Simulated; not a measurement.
**BaPtSb-type PaAuSi**

Computed with an electronic-structure code (plane waves, PAW, 420 eV cutoff): PBEsol, scalar-relativistic, collinear spin, 8×8×8 k-mesh, Gaussian smearing of 0.05 eV. The datasets are the program's generated set soft_2.

Space group P-6m2 (No. 187). a = 4.194 Å, b = 4.194 Å, c = 3.923 Å, α = 90.00°, β = 90.00°, γ = 120.00°
| atom | site | symmetry | x | y | z |
| --- | --- | --- | --- | --- | --- |
| Pa | 1a | -6m2 | 0.0000 | 0.0000 | 0.0000 |
| Au | 1f | -6m2 | 0.6667 | 0.3333 | 0.5000 |
| Si | 1d | -6m2 | 0.3333 | 0.6667 | 0.5000 |

The start was a prototype's sites filled with these elements, not a measured cell.

Magnetic state: non-magnetic, site spin moments none.

Q: Which orbitals carry the states at the Fermi level, and how many states are there?

A: The filled and empty bands only just touch, so this is a zero-gap or semimetallic case rather than a good metal. Within 0.1 eV of it: Pa 5f 69 %, Pa 6d 26 % (shares among the projected shells). The Fermi level sits on a steep edge: the density of states is 1.0, 0.1 and 1.9 states/eV per cell at −0.1, 0 and +0.1 eV.

Density of states (tetrahedra, averaged over 0.3 eV; states/eV per cell of 3 atoms; energy in eV from the Fermi level; projections on Löwdin-orthogonalised atomic orbitals, summed over sites):

| E | total | Pa 5f up | Pa 5f down | Au 5d up | Au 5d down | Si 3p | Pa 6d up | Pa 6d down |
| --- | --- | --- | --- | --- | --- | --- | --- | --- |
| -7.30 | 0.2 | 0.0 | 0.0 | 0.1 | 0.1 | 0.0 | 0.0 | 0.0 |
| -7.00 | 3.2 | 0.0 | 0.0 | 1.0 | 1.0 | 0.6 | 0.1 | 0.1 |
| -6.70 | 4.3 | 0.0 | 0.0 | 1.3 | 1.3 | 0.8 | 0.2 | 0.2 |
| -6.40 | 2.4 | 0.0 | 0.0 | 0.9 | 0.9 | 0.3 | 0.1 | 0.1 |
| -6.10 | 7.6 | 0.0 | 0.0 | 3.2 | 3.2 | 0.5 | 0.2 | 0.2 |
| -5.80 | 7.8 | 0.1 | 0.1 | 3.5 | 3.5 | 0.1 | 0.2 | 0.2 |
| -5.50 | 3.6 | 0.0 | 0.0 | 1.6 | 1.6 | 0.1 | 0.1 | 0.1 |
| -5.20 | 1.7 | 0.0 | 0.0 | 0.6 | 0.6 | 0.1 | 0.1 | 0.1 |
| -4.90 | 2.4 | 0.0 | 0.0 | 0.8 | 0.8 | 0.1 | 0.2 | 0.2 |
| -4.60 | 2.5 | 0.0 | 0.0 | 0.7 | 0.7 | 0.2 | 0.2 | 0.2 |
| -4.30 | 1.1 | 0.0 | 0.0 | 0.2 | 0.2 | 0.2 | 0.1 | 0.1 |
| -4.00 | 0.8 | 0.0 | 0.0 | 0.1 | 0.1 | 0.1 | 0.1 | 0.1 |
| -3.70 | 0.7 | 0.0 | 0.0 | 0.1 | 0.1 | 0.1 | 0.1 | 0.1 |
| -3.40 | 0.8 | 0.0 | 0.0 | 0.1 | 0.1 | 0.2 | 0.1 | 0.1 |
| -3.10 | 0.6 | 0.0 | 0.0 | 0.1 | 0.1 | 0.2 | 0.1 | 0.1 |
| -2.80 | 1.0 | 0.0 | 0.0 | 0.1 | 0.1 | 0.4 | 0.1 | 0.1 |
| -2.50 | 2.2 | 0.1 | 0.1 | 0.1 | 0.1 | 0.8 | 0.3 | 0.3 |
| -2.20 | 1.5 | 0.1 | 0.1 | 0.1 | 0.1 | 0.6 | 0.2 | 0.2 |
| -1.90 | 1.9 | 0.1 | 0.1 | 0.1 | 0.1 | 0.7 | 0.3 | 0.3 |
| -1.60 | 1.9 | 0.2 | 0.2 | 0.1 | 0.1 | 0.8 | 0.3 | 0.3 |
| -1.30 | 2.1 | 0.2 | 0.2 | 0.1 | 0.1 | 0.8 | 0.3 | 0.3 |
| -1.00 | 2.7 | 0.3 | 0.3 | 0.1 | 0.1 | 0.8 | 0.5 | 0.5 |
| -0.70 | 1.9 | 0.3 | 0.3 | 0.0 | 0.0 | 0.3 | 0.4 | 0.4 |
| -0.40 | 3.7 | 0.8 | 0.8 | 0.1 | 0.1 | 0.3 | 0.7 | 0.7 |
| -0.10 | 1.4 | 0.3 | 0.3 | 0.0 | 0.0 | 0.1 | 0.3 | 0.3 |
| 0.20 | 7.9 | 3.4 | 3.4 | 0.1 | 0.1 | 0.1 | 0.3 | 0.3 |
| 0.50 | 15.8 | 7.2 | 7.2 | 0.2 | 0.2 | 0.1 | 0.4 | 0.4 |
| 0.80 | 14.6 | 6.6 | 6.6 | 0.1 | 0.1 | 0.3 | 0.4 | 0.4 |
| 1.10 | 4.5 | 1.7 | 1.7 | 0.1 | 0.1 | 0.2 | 0.3 | 0.3 |
| 1.40 | 2.0 | 0.6 | 0.6 | 0.0 | 0.0 | 0.2 | 0.3 | 0.3 |
| 1.70 | 1.6 | 0.4 | 0.4 | 0.0 | 0.0 | 0.2 | 0.3 | 0.3 |
| 2.00 | 0.4 | 0.1 | 0.1 | 0.0 | 0.0 | 0.0 | 0.1 | 0.1 |
| 2.30 | 0.8 | 0.1 | 0.1 | 0.0 | 0.0 | 0.1 | 0.2 | 0.2 |
| 2.60 | 1.3 | 0.1 | 0.1 | 0.0 | 0.0 | 0.1 | 0.4 | 0.4 |
| 2.90 | 1.9 | 0.1 | 0.1 | 0.0 | 0.0 | 0.2 | 0.6 | 0.6 |
| 3.20 | 2.4 | 0.1 | 0.1 | 0.0 | 0.0 | 0.3 | 0.7 | 0.7 |
| 3.50 | 2.9 | 0.1 | 0.1 | 0.0 | 0.0 | 0.4 | 0.8 | 0.8 |
| 3.80 | 2.7 | 0.1 | 0.1 | 0.0 | 0.0 | 0.4 | 0.7 | 0.7 |
| 4.10 | 2.3 | 0.1 | 0.1 | 0.0 | 0.0 | 0.3 | 0.6 | 0.6 |
| 4.40 | 2.8 | 0.0 | 0.0 | 0.0 | 0.0 | 0.4 | 0.7 | 0.7 |
| 4.70 | 2.4 | 0.0 | 0.0 | 0.0 | 0.0 | 0.4 | 0.6 | 0.6 |
| 5.00 | 2.1 | 0.0 | 0.0 | 0.0 | 0.0 | 0.4 | 0.5 | 0.5 |
| 5.30 | 1.6 | 0.0 | 0.0 | 0.0 | 0.0 | 0.4 | 0.3 | 0.3 |
| 5.60 | 2.0 | 0.0 | 0.0 | 0.0 | 0.0 | 0.4 | 0.3 | 0.3 |
| 5.90 | 1.9 | 0.0 | 0.0 | 0.0 | 0.0 | 0.3 | 0.3 | 0.3 |

These numbers lack spin–orbit coupling. The starting moments died out; a magnetic state reached from other starts isn't excluded.

Time and hardware: the run behind this (3 atoms in its input, 3 SCF iterations) needed 37 s of wall time on 4 threads (processor not recorded). Command: `dft run input.yaml --threads 4 --pin off --max-ram 4096MiB --backend cpu --events-out ev --progress --plain --runs-dir out`. The program was a development build.
